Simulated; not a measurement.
## Screening candidate structures of Sn3S5

All numbers below come from DFT PBE, scalar-relativistic, plane waves, PAW. Each cell gets a short relaxation within its symmetry: 420 eV, a coarse mesh through Γ, smearing of 0.2 eV, at most 16 steps to 0.08 eV/Å and 0.8 GPa. No spin polarisation. Energies are free energies per atom, good to about 0.1 eV/atom between metallic cells, end volumes are rough, and groups of ends are read at 0.1 Å.

The candidates are structure types from databases with the species swapped and random cells on Wyckoff sites, with guessed sizes.

| # | made from | sites | V start (Å³/atom) |
| --- | --- | --- | --- |
| 1 | random sites (P-62m) | Sn 1a, 2d; S 2e, 3f | 27.8 |
| 2 | random sites (R-3m) | Sn 9d; S 9e, 3b, 3a | 27.1 |
| 3 | Yb3Ge5 cell (P-62m) | Sn 3g; S 2c, 3f | 27.3 |
| 4 | Ga3Pt5 cell (Cmmm) | Sn 4j, 2a; S 4e, 2b, 4h | 21.9 |
| 5 | random sites (F-43m) | Sn 4b, 4a, 4d; S 16e, 4c | 25.8 |
| 6 | random sites (P-43m) | Sn 3c; S 4e, 1a | 29.7 |
| 7 | random sites (Cmmm) | Sn 4g, 2d; S 8m, 2c | 29.8 |
| 8 | Ti3Pd5 cell (P4/mmm) | Sn 2h, 1b; S 2g, 1a, 2h | 26.3 |
| 9 | random sites (R-3m) | Sn 9e; S 9d, 3a, 3b | 25.6 |
| 10 | random sites (I4/mmm) | Sn 4d, 2a; S 8g, 2b | 30.5 |
| 11 | Ti3Al5 cell (P4/mmm) | Sn 1b, 1c, 1d; S 4i, 1a | 26.4 |
| 12 | Ti3Al5 cell (Pmmm) | Sn 2r, 1h; S 1c, 1a, 1f, 2s | 26.5 |
| 13 | random sites (R-3m) | Sn 3b, 6c; S 9d, 6c | 27.3 |
| 14 | random sites (R-3m) | Sn 3a, 6c; S 9e, 6c | 28.9 |
| 15 | Al3Ni5 cell (Cmmm) | Sn 2b, 4j; S 2a, 4e, 4h | 23.5 |
| 16 | random sites (F-43m) | Sn 4a, 4c, 4b; S 16e, 4d | 28.7 |
| 17 | random sites (F-43m) | Sn 4c, 4d, 4b; S 16e, 4a | 27.6 |
| 18 | random sites (Im-3m) | Sn 6b; S 8c, 2a | 26.6 |
| 19 | Li3Mg5 cell (I4/mmm) | Sn 4c, 2b; S 8f, 2a | 33.7 |
| 20 | random sites (P-62m) | Sn 2d, 1b; S 3g, 2e | 25.5 |
| 21 | random sites (R32) | Sn 9e; S 9e, 6c | 26.1 |
| 22 | Yb3Si5 cell (P-62m) | Sn 3f; S 2d, 3g | 30.3 |

Task: What does the screen give?

Result: The lowest end has space group R32 (No. 155) and 33.2 Å³/atom; only candidate 21 reaches it. The lowest start before relaxing, candidate 9, ends close behind. 3 other ends lie within 0.1 eV/atom of it, so the top isn't resolved yet.

```tsv
#	E start (eV/atom)	E end (eV/atom)	end group	V end (Å³/atom)	finished	same end as
21	4.02	0.00	R32	33.2	yes	-
8	0.51	0.02	P4/mmm	25.1	yes	-
12	0.63	0.06	Pmmm	23.4	yes	-
9	0.23	0.06	R-3m	23.1	yes	-
2	0.76	0.06	R-3m	22.9	yes	9
4	0.45	0.19	Cmmm	20.7	yes	-
15	0.38	0.19	Cmmm	20.7	yes	4
22	0.62	0.22	P-62m	22.5	yes	-
3	0.49	0.22	P-62m	22.6	yes	22
13	2.95	0.24	R-3m	36.1	yes	-
19	1.02	0.24	Im-3m	20.4	yes	-
18	0.46	0.24	Im-3m	20.6	yes	19
6	0.27	0.25	P-43m	30.8	yes	-
11	0.71	0.28	P4/mmm	20.7	yes	-
7	0.62	0.30	Cmmm	24.8	yes	-
20	5.62	0.31	P-62m	53.9	yes	-
14	0.90	0.40	R-3m	33.1	yes	-
1	2.25	0.44	P-62m	24.8	yes	-
10	5.74	0.56	I4/mmm	25.4	stopped early	-
16	2.83	0.86	F-43m	42.6	yes	-
17	2.58	0.86	F-43m	42.8	yes	16
5	1.52	0.92	F-43m	38.0	yes	-
```

Energies count from the lowest end; groups are read at 0.1 Å. Cells stopped early, at the step cap or the time limit, are upper bounds. Ends are matched loosely, so a merged end can be a slightly distorted copy, and ends listed apart can be strained forms of one structure.

No dispersion correction is applied, so the spacing and binding between layers, chains or molecules are poorly described (R32, Pmmm), and this can change margins and order among such cells. The runs shown took about 21 CPU minutes on Intel(R) Xeon(R) Platinum 8259CL CPU @ 2.50GHz (Skylake/Cascade Lake), a shared host. Some types were kept out of the candidates beforehand, so the set may lack a known form.
